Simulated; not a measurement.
The relaxed structure here is a generated cell of GaSb: the first start was made by placing the elements on the sites of a structure type, and the end was not matched to a known phase here, so it may be hypothetical. Known forms of GaSb include space group No. 216.

One stationary structure of GaSb. Space group Fm-3m (No. 225), rock salt type. Method: PBEsol (plane waves to 420 eV, PAW, scalar-relativistic).

```cif
data_GaSb
_chemical_formula_sum 'Ga1 Sb1'
_space_group_name_H-M_alt 'P 1'
_space_group_IT_number 1
_cell_length_a 4.02814
_cell_length_b 4.02814
_cell_length_c 4.02814
_cell_angle_alpha 60.000
_cell_angle_beta 60.000
_cell_angle_gamma 60.000
loop_
_space_group_symop_operation_xyz
  'x, y, z'
loop_
_atom_site_label
_atom_site_type_symbol
_atom_site_fract_x
_atom_site_fract_y
_atom_site_fract_z
_atom_site_occupancy
Ga1 Ga 0.50000 0.50000 0.50000 1
Sb1 Sb 0.00000 0.00000 0.00000 1
```

For GaSb, the volume per atom is 23.11 Å³ and the band gap is zero (metallic). The density of states at the Fermi level is about 0.55 states/eV/atom (0.05 eV Fermi–Dirac broadening, 14×14×14 k-mesh) and the shortest distances comes out as Ga–Sb 2.85 Å. The k-mesh is 14×14×14.

Band energies at high-symmetry points (eV from the Fermi level; labels of this space group; no spin-orbit coupling), from −5 eV up to 2.5 eV:

```tsv
point	energies
Γ	0.16 0.16 0.16 0.16
X	-3.91 -2.50 -2.50
U	-4.77 -1.82 -0.71
K	-4.77 -1.82 -0.71
L	0.49 0.49 2.19 2.19
W	-4.25 -4.25 2.27
```

No spin polarisation in the result.

The run could not lose the symmetry of its start, so the end can be a saddle point.
